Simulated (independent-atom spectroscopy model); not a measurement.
X-ray reflectivity of NiO / ZnSe / WSe₂ / VO₂ / SrTiO₃

Calculated: specular X-ray reflectivity by Parratt recursion with Névot-Croce roughness and Henke factors; no beam divergence or background; θ is the grazing angle of incidence, not 2θ. Photon energy 10000 eV; layers from the top.

```
 layer  density (g/cm³)  thickness (nm)  roughness of its top (nm)
   NiO             6.51            8.18                       0.38
  ZnSe             4.66            2.47                       0.18
  WSe₂                9            3.37                       0.17
   VO₂              4.1            24.3                       0.88
SrTiO₃             5.12       substrate                       0.32
```

| θ (°) | log₁₀ R |
| --- | --- |
| 0.07 | -0.02 |
| 0.09 | -0.02 |
| 0.11 | -0.03 |
| 0.13 | -0.04 |
| 0.15 | -0.04 |
| 0.17 | -0.05 |
| 0.19 | -0.06 |
| 0.21 | -0.08 |
| 0.23 | -0.11 |
| 0.25 | -0.15 |
| 0.27 | -0.27 |
| 0.29 | -0.44 |
| 0.31 | -0.62 |
| 0.33 | -1.00 |
| 0.35 | -1.26 |
| 0.37 | -1.21 |
| 0.39 | -1.25 |
| 0.41 | -1.27 |
| 0.43 | -1.24 |
| 0.45 | -1.28 |
| 0.47 | -1.46 |
| 0.49 | -1.73 |
| 0.51 | -2.01 |
| 0.53 | -2.34 |
| 0.55 | -3.01 |
| 0.57 | -3.33 |
| 0.59 | -2.59 |
| 0.61 | -2.33 |
| 0.63 | -2.22 |
| 0.65 | -2.12 |
| 0.67 | -2.03 |
| 0.69 | -2.01 |
| 0.71 | -2.08 |
| 0.73 | -2.22 |
| 0.75 | -2.36 |
| 0.77 | -2.47 |
| 0.79 | -2.63 |
| 0.81 | -2.92 |
| 0.83 | -3.42 |
| 0.85 | -4.06 |

The reflectivity stays below one half from 0.29° on. Away from its ends the grid shows 3 minima deeper than 0.02 in log₁₀ R, and log₁₀ R is -4.1 at 0.85°.
